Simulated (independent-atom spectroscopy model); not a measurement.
# Ion backscattering of CsSm₂Ti₂NbO₁₀

Material: CsSm₂Ti₂NbO₁₀, density 5.552 g/cm³ (from a DFT-relaxed cell). Simulated ion backscattering from a thin film (Rutherford cross sections with L'Ecuyer screening, mean atomic weights, no energy loss or resonances); ideal resolution, and atoms about as light as the ion give no peak.

Input settings:

```yaml
task: "rbs"
elements: ["Cs", "Sm", "Ti", "Nb", "O"]
counts: [1, 2, 2, 1, 10]
density: 5.552   # g/cm^3
ion: "He"
ion_energy: 1.0   # MeV
scattering_angle: 170   # deg
```

Conditions: 1 MeV ⁴He ions, scattering angle 170°.

```tsv
energy (keV)	assignment	relative intensity	kinematic factor	cross section (b/sr)
362	O	7.5	0.3625	0.296
717	Ti	12.7	0.7170	2.50
843	Nb	22.0	0.8427	8.69
887	Cs	39.5	0.8873	15.6
900	Sm	100.0	0.8997	19.7
```
